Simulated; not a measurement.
## F started in the widest void in cubic perovskite KMgF3, 41 atoms, charge +1

All numbers come from an electronic-structure code (PAW, plane waves, no spin–orbit coupling) at the single k point (¼, ¼, ¼) without its symmetry partners. The atoms were relaxed with PBEsol in a fixed cell; other functionals are single points on those atoms unless said otherwise. The valence top and gap of the host come from its small cell on a dense mesh, with the band extrema sought between the mesh points, lined up by the mean potential, HSE06 (atoms relaxed with HSE06) gap 9.54 eV. The charge correction uses an assumed dielectric constant of 7.

Relaxed structure:

```
K Mg F
1.0
     7.98254    0.00000    0.00000
     0.00000    7.98254    0.00000
     0.00000    0.00000    7.98254
K Mg F
8 8 25
Direct
  0.99962 0.00776 0.99998
  0.99977 0.00953 0.50000
  0.99956 0.49261 0.00001
  0.99980 0.49084 0.49997
  0.49987 0.01012 0.99999
  0.50049 0.04911 0.50000
  0.49992 0.49026 0.99999
  0.50050 0.45126 0.49999
  0.24689 0.25019 0.24720
  0.24688 0.25020 0.75281
  0.25016 0.75020 0.23501
  0.25015 0.75019 0.76502
  0.75297 0.25017 0.24711
  0.75296 0.25019 0.75286
  0.74886 0.75018 0.23550
  0.74885 0.75018 0.76443
  0.24821 0.25020 0.00001
  0.24509 0.25019 0.50001
  0.21008 0.75016 0.00000
  0.28820 0.75027 0.50008
  0.75162 0.25017 0.99998
  0.75514 0.25017 0.49998
  0.78853 0.75019 0.99997
  0.70731 0.75010 0.49990
  0.99992 0.25023 0.24763
  0.99991 0.25015 0.75235
  0.99959 0.75015 0.28513
  0.99954 0.75022 0.71485
  0.49994 0.25014 0.24607
  0.49991 0.25023 0.75391
  0.49952 0.75023 0.19926
  0.49954 0.75014 0.80072
  0.25119 0.99814 0.25413
  0.25127 0.99811 0.74591
  0.25131 0.50226 0.25410
  0.25117 0.50226 0.74595
  0.74849 0.99823 0.25401
  0.74834 0.99824 0.74592
  0.74838 0.50213 0.25406
  0.74846 0.50211 0.74587
  0.49678 0.75018 0.49998
```

Chemical potentials μ are those of reference phases of the elements at zero temperature by the same functional (the usual solids, diamond for C, grey Sn, and the molecules H2, N2, O2, F2, Cl2, Br2 and S8).

```
                      functional  E(defect) − E(host) − Σ nμ + q·E_VBM (eV)  monopole (eV)  alignment (eV)  formation energy at E_F = VBM (eV)  moment (μB)             wall time, shared host
HSE06 (atoms relaxed with HSE06)                                       0.89           0.37           -0.11                                1.15  0 (no spin)  11 s on NVIDIA GB200 (relaxation)
```

**Question.** How does the monopole term follow by hand for this cubic cell?

**Answer.** q²·α·e²/(4πε₀)/(2εL) with the Madelung constant α = 2.837 and e²/4πε₀ = 14.40 eV·Å: 1 × 2.837 × 14.40 / (2 × 7 × 7.983) = 0.37 eV.

HSE06 (atoms relaxed with HSE06) one-electron levels near the gap (the ten most localised at most), from the host's valence top, not corrected for the charge's images:

```
level (eV)  spin  filling  atoms sharing it  element of the atom with most weight
     -0.15  both     2.00              15.5                                spread
     -0.07  both     2.00              13.0                                spread
     -0.06  both     2.00              12.6                                spread
     -0.03  both     2.00               8.9                                     F
      0.07  both     2.00               8.6                                     F
      0.08  both     2.00              15.8                                spread
      0.16  both     2.00               3.7                                     F
      0.26  both     2.00              14.2                                spread
      0.27  both     2.00              13.6                                spread
      3.31  both     0.00               2.9                                     F
```

All elements are taken at their own reference at once; growth conditions shift these energies, within the limits that competing phases set.

The ideal cubic host may itself distort, and that gain is in these energies.

One k point and a cell of this size can leave errors of several tenths of an eV in such numbers.
